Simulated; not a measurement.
## YbMg2Ga2, settings compared

input.yaml:

```yaml
crystal:
  lattice:
    - [4.307915, 0.0, 0.0]
    - [-2.153957, 3.730764, 0.0]
    - [0.0, 0.0, 7.176803]
  atoms:
    - { symbol: Mg, position: [0.3333, 0.6667, 0.6286] }
    - { symbol: Mg, position: [0.6667, 0.3333, 0.3714] }
    - { symbol: Ga, position: [0.3333, 0.6667, 0.2571] }
    - { symbol: Ga, position: [0.6667, 0.3333, 0.7429] }
    - { symbol: Yb, position: [0.0, 0.0, 0.0] }
  symmetry: { tolerance: 0.0003 }
kpoints:
  mp_grid: { grid: [5, 5, 3], shift: [0, 0, 0] }
magnetization:
  spin_polarized: false
scf:
  occupations: { method: gaussian, width: 0.0128 }
hamiltonian:
  pseudopotentials: { kind: paw }
  xc: pbe
basis:
  ecutwfc: 420
output:
  forces: true
  stress: true
  eigenvalues: true
```

Run with:

```bash
dft run input.yaml --threads 1 --pin off --max-ram 2560MiB --backend cpu --events-out ev --progress --plain --runs-dir out
```

Origin of the cell: a known structure type with other elements, at an estimated volume, so it need not be a known compound.

Output of this run (shortened):

```
SCF iter   1: F=—  HF=-25208.964375 eV  Δρ=7.89e-3  dr2=7.12e-2
SCF iter   2: F=—  HF=-25208.957888 eV  Δρ=2.98e-3  dr2=1.19e-2  defer=15
SCF iter   3: F=—  HF=-25208.956096 eV  Δρ=5.71e-4  dr2=6.29e-4  defer=23
SCF iter   4: F=—  HF=-25208.956062 eV  Δρ=2.10e-4  dr2=5.51e-5  defer=23
SCF iter   5: F=—  HF=-25208.956071 eV  Δρ=1.01e-4  dr2=1.13e-5  defer=23
SCF iter   6: F=—  HF=-25208.956064 eV  Δρ=4.40e-5  dr2=1.46e-6  defer=23
SCF iter   7: F=—  HF=-25208.956065 eV  Δρ=8.49e-6  dr2=8.60e-8
SCF iter   8: F=-25208.956065 eV  HF=-25208.956065 eV  Δρ=2.62e-6  dr2=7.69e-9
SCF 1 converged in 8 iterations: F = -25208.956065 eV  dr2 = 7.69e-9
SCF converged after 8 iterations
Free energy (F): -25208.956065 eV
Harris-Foulkes:  -25208.956065 eV  (|F-HF|=7.71e-9)
Internal energy: -25208.955144 eV  (E = F + TS)
E sigma→0 (E₀):  -25208.955604 eV
Entropy (-TS):   -0.000920 eV (-0.184 meV/atom)
Fermi energy:    8.184977 eV
--- Per-component energies (eV) ---
  E_band       = -809.505003
  E_kinetic    = 739.784121
  E_local      = -13603.005466  (includes V_loc(G=0)·N_el)
  E_nonlocal   = 1576.099481
  E_hartree    = 5805.445263
  E_xc         = -362.651946
  E_vxc        = -397.906436  (∫ρ·V_xc dr)
  E_paw        = -11901.168873  (= ΣΔE_a)
  E_vpaw       = -735.364544  (= ΣTr[D̂ρ^β])
  E_aug_tail   = -0.000213  (compensation charges beyond the density's cutoff)
  E_ewald      = -7463.457511
  E_smearing   = -0.000920  (= −TS)
  Σ components = -25208.956065   (vs F -25208.956065, Δ=0.00e0)
--- Forces (eV/Å), atoms counted from 1 ---
  atom   1  Mg    -0.000000     0.000000     0.298729
  atom   2  Mg    -0.000000    -0.000000    -0.298729
  atom   3  Ga    -0.000000     0.000000    -0.935634
  atom   4  Ga     0.000000    -0.000000     0.935634
  atom   5  Yb     0.000000     0.000000     0.000000
  max |Σ_I F_I| component: 2.22e-16 eV/Å
--- Stress (GPa, compression-positive) ---
        4.394842      -0.000000      -0.000000
       -0.000000       4.394842       0.000000
       -0.000000      -0.000000       4.141145
  P = ⅓ Tr σ = 4.3103 GPa (43.103 kbar)
```

The same input was run again with these changes:

1. `basis.ecutwfc` 420 → "250 eV"; `scf.initial_density.chi_scale` default → 0.0
2. `basis.xc_grid` default → 1; `hamiltonian.xc` pbe → revpbe
3. `kpoints.mp_grid.grid` [5, 5, 3] → [2, 2, 2]
4. `kpoints.mp_grid.grid` [5, 5, 3] → [0, 5, 3]; `scf.max_iter` default → 50

| run | end | SCF iterations | P (GPa) | max force component (eV/Å) | moment (μB) | ΔE(σ→0) (meV/atom) |
| --- | --- | --- | --- | --- | --- | --- |
| base | converged | 8 | 4.31 | 0.936 | – | 0 |
| 1 | converged | 10 | 5.42 | 0.886 | – | 841.17 |
| 2 | converged | 8 | 5.68 | 0.954 | – | – |
| 3 | converged | 9 | 4.01 | 0.965 | – | 87.54 |
| 4 | input refused | 0 | – | – | – | – |

Energies are compared only where functional, datasets, charge and starting cell are the same.

Not properties of the system: run 1 (too coarse or loose: `basis.ecutwfc` = "250 eV"), run 3 (too coarse or loose: `kpoints.mp_grid.grid` = [2, 2, 2]).

Caveats of the base run: f shells without a U or exact exchange are poorly placed; no spin polarisation, so a magnetic state may lie lower; no spin-orbit coupling, though heavy elements are present; the k mesh is coarse if the cell is a metal.

Run 1: the cutoff lies below the datasets' advice.
Run 2: forces of this functional can be a tenth off on datasets made under PBE.

The base run ran for 2.2 s on 1 thread of Intel(R) Xeon(R) Gold 6455B (Sapphire Rapids) (shared host), peak memory 0.42 GiB, from the program's own first density.
